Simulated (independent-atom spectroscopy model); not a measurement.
# X-ray reflectivity of Ga₂O₃ / MgO

Simulated: specular X-ray reflectivity by Parratt recursion with Névot-Croce roughness and Henke factors; no beam divergence or background; θ is the grazing angle of incidence, not 2θ. Photon energy 8047.8 eV; layers from the top.

```tsv
layer	density (g/cm³)	thickness (nm)	roughness of its top (nm)
Ga₂O₃	5.43	7.28	0.13
MgO	3.58	substrate	0.71
```

(θ (°), log₁₀ R): (0.100, -0.01), (0.150, -0.01), (0.200, -0.01), (0.250, -0.03), (0.300, -0.38), (0.350, -0.71), (0.400, -1.01), (0.450, -1.30), (0.500, -1.61), (0.550, -1.93), (0.600, -2.26), (0.650, -2.53), (0.700, -2.70), (0.750, -2.75), (0.800, -2.77), (0.850, -2.79), (0.900, -2.84), (0.950, -2.92), (1.000, -3.03), (1.050, -3.16), (1.100, -3.31), (1.150, -3.46), (1.200, -3.59), (1.250, -3.69), (1.300, -3.74), (1.350, -3.76), (1.400, -3.78), (1.450, -3.80), (1.500, -3.84), (1.550, -3.90), (1.600, -3.97), (1.650, -4.05), (1.700, -4.13), (1.750, -4.21), (1.800, -4.28), (1.850, -4.34), (1.900, -4.38), (1.950, -4.41), (2.000, -4.44), (2.050, -4.47), (2.100, -4.51), (2.150, -4.55), (2.200, -4.60), (2.250, -4.65), (2.300, -4.70), (2.350, -4.75), (2.400, -4.80), (2.450, -4.84), (2.500, -4.87), (2.550, -4.91), (2.600, -4.94), (2.650, -4.97), (2.700, -5.01), (2.750, -5.04), (2.800, -5.08), (2.850, -5.12), (2.900, -5.16), (2.950, -5.19), (3.000, -5.23), (3.050, -5.26)

The reflectivity stays below one half from 0.3° on. Away from its ends the grid shows no minima deeper than 0.02 in log₁₀ R, and log₁₀ R is -5.3 at 3.05°.
